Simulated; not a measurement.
MgSe:
```yaml
crystal:
  lattice:
    - [0.00000, 2.75420, 2.75420]
    - [2.75420, 0.00000, 2.75420]
    - [2.75420, 2.75420, 0.00000]
  atoms:
    - { symbol: Se, position: [0.00000, 0.00000, 0.00000] }
    - { symbol: Mg, position: [0.50000, 0.50000, 0.50000] }
```

Relaxed with PBE.

### Question
Give the optical modes at the zone centre with their infrared and Raman activity from DFPT, plane-wave PAW PBE.

### Answer
Transverse frequencies, without the LO–TO term; a row sums one degenerate level.

| ω (cm⁻¹) | degeneracy | IR ((D/Å)²/amu) | Raman (Å⁴/amu) | activity | symmetry |
|---|---|---|---|---|---|
| 172 | 3 | 22.96 | 0 | IR | T1u |

### Question
How high does the top mode go among those that the LO–TO term moves?

### Answer
298 cm⁻¹ for q along x.

Space group Fm-3m (rock salt). Symmetry was held in the PBE relaxation; phonons on a q-mesh show no instability.

Potentials: the later of the program's two PAW sets.
